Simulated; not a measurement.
Hf₂NO₂:
```yaml
crystal:
  lattice:
    - [3.17739, 0.00000, 0.00000]
    - [-1.58870, 2.75170, 0.00000]
    - [0.00000, 0.00000, 36.00000]
  atoms:
    - { symbol: O, position: [0.33333, 0.66667, 0.43364] }
    - { symbol: Hf, position: [0.66667, 0.33333, 0.46105] }
    - { symbol: N, position: [0.00000, 0.00000, 0.49528] }
    - { symbol: Hf, position: [0.33333, 0.66667, 0.53782] }
    - { symbol: O, position: [0.00000, 0.00000, 0.56636] }
```
The run is spin-polarised; directions of the spins, atom by atom: 0 0 0 ↑ 0.
Free-standing layer in the xy plane with vacuum along z and no interaction between images.

Relaxed with r²SCAN+D4.

Task: Tabulate the total density of states from the unnamed program at the r²SCAN+D4 level (PAW).

Result: States/eV per cell of 5 atoms, means over 0.25 eV bins, energy of the bin centre from the Fermi level.

```csv
E (eV),total
-7.85,1.60
-7.60,3.10
-7.35,1.81
-7.10,0.58
-6.85,6.30
-6.60,5.16
-6.35,5.18
-6.10,4.57
-5.85,3.63
-5.60,5.88
-5.35,5.40
-5.10,4.38
-4.85,5.82
-4.60,4.65
-4.35,2.68
-4.10,1.11
-3.85,0.60
-3.60,4.24
-3.35,3.93
-3.10,0.00
-2.85,0.00
-2.60,0.00
-2.35,0.00
-2.10,0.00
-1.85,0.00
-1.60,0.00
-1.35,0.00
-1.10,0.00
-0.85,0.82
-0.60,1.86
-0.35,0.46
-0.10,0.94
0.15,1.00
0.40,1.45
0.65,0.79
0.90,0.35
1.15,0.18
1.40,0.47
1.65,3.59
1.90,2.89
2.15,1.87
2.40,1.19
2.65,1.72
2.90,3.15
3.15,3.31
3.40,4.00
3.65,4.07
3.90,3.73
4.15,4.84
4.40,4.28
```

Space group P3m1 (M2XT2 MXene (mixed sites)-type). The layer was typed in or built on a layer type; whether it exists free-standing was not checked. Symmetry was held in the r²SCAN+D4 relaxation; whether a distortion lowers the energy is not shown. Magnetic state: ferromagnetic, the only order run, not a proven ground state. Other orbital occupations within this spin state were not tried. No Hubbard U is applied. Scalar-relativistic: spin–orbit coupling is off unless named, which matters more the heavier the elements.

Potentials: the later of the program's two PAW sets.
